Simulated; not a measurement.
Phonons of a relaxed structure of Hf by density-functional perturbation theory (low response-accuracy setting, no LO–TO term) at Γ and zone-boundary points with q components 0 or ½ of the primitive reciprocal vectors. The numbers are results of PBEsol (plane waves to 420 eV, PAW, scalar-relativistic), not measurements. Γ-centred k-mesh 14×14×8, Fermi–Dirac smearing 0.05 eV. The values are rounded to 5 cm⁻¹; in metals and narrow-gap cells they move by 10 % and more with mesh and smearing.

```xyz
2
Lattice="3.1591 0.0000 0.0000 -1.5795 2.7358 0.0000 0.0000 0.0000 4.9999" Properties=species:S:1:pos:R:3 pbc="T T T"
Hf     1.5795     0.9119     3.7500
Hf     0.0000     1.8239     1.2500
```

Space group P6₃/mmc (No. 194), hcp (Mg type).

```tsv
q	wavenumbers (cm⁻¹; i marks imaginary)
Γ	0 (×3), 80 (×2), 100
M (½, 0, 0)	65, 75, 125 (×2), 135, 140
A (0, 0, ½)	55 (×4), 110 (×2)
L (½, 0, ½)	100 (×2), 105 (×2), 155 (×2)
```

No instability shows at these points (nothing beyond 15i cm⁻¹, the threshold used here). Other wavevectors were not sampled, so this does not prove stability.

No spin polarisation in the result.
